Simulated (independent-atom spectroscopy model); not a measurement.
## ErAlCo: ion backscattering

Material: ErAlCo, density 8.233 g/cm³ (from a DFT-relaxed cell). Calculated for a thin film: kinematic factor at the mean atomic weight, Rutherford cross section in the laboratory frame with L'Ecuyer screening, area = atoms × cross section. Energy loss, isotope splitting and nuclear resonances are left out, resolution is ideal, and atoms about as light as the ion give no peak.

Conditions: 1.5 MeV ⁴He ions, scattering angle 170°.

```
energy (keV)  assignment  relative intensity  kinematic factor  cross section (b/sr)
         829          Al                 3.6            0.5525                 0.378
        1145          Co                15.8            0.7634                  1.68
        1364          Er               100.0            0.9094                  10.6
```

Q: How do the shares of the listed intensity compare with the atomic fractions?

A: Er: 83.7 % of the intensity, 33.3 % of the atoms; Co: 13.3 % of the intensity, 33.3 % of the atoms; Al: 3.0 % of the intensity, 33.3 % of the atoms. The Rutherford cross section grows roughly as Z².
